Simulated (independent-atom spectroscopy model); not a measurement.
Peak areas are calculated for a homogeneous solid (computed cross sections, dipole angular factors, TPP-2M paths, tabulated binding energies of the elements, no chemical shifts). The TPP-2M gap parameter is set to 0, which shortens the paths if the solid is an insulator. Listed are full shells bound by more than 14 eV, with kinetic energy above 150 eV and area above 1 % of the strongest (a doublet is listed only if both partners pass the cuts on binding and kinetic energy, and then whole if its stronger partner passes 1 %); Auger lines and the 2s levels of N, O and F are left out, and shallow levels are bands in real solids. Conditions: photon energy 1486.7 eV, 54.7° between source and analyser; density 8.231 g/cm³.

Q: Which composition gives this spectrum?

```tsv
binding energy (eV)	relative intensity
18.7	13.6
24.1	2.4
30.8	1.1
49.3	1.2
100.0	25.5
103.5	13.3
159.5	13.3
160.0	46.7
308.2	15.4
343.5	6.7
432.4	5.4
1116.4	100.0
1143.2	49.2
1299.0	19.5
```

In this model the signal per atom, relative to the largest, is 0.714 for the peak at 1116.4, 1.00 for the peak at 160.0.

A. HoGa₃
B. HoGa
C. Ho₅Ga₃
D. HoGa₂

A: A. Assignments: 18.7 Ga 3d, 24.1 Ho 5p3/2, 30.8 Ho 5p1/2, 49.3 Ho 5s, 100.0 Ga 3p3/2, 103.5 Ga 3p1/2, 159.5 Ga 3s, 160.0 Ho 4d, 308.2 Ho 4p3/2, 343.5 Ho 4p1/2, 432.4 Ho 4s, 1116.4 Ga 2p3/2, 1143.2 Ga 2p1/2, 1299.0 Ga 2s. Intensity over signal per atom gives Ga 100.0/0.714 ≈ 140, Ho 46.7/1.00 ≈ 47, in the ratio 3 : 1.
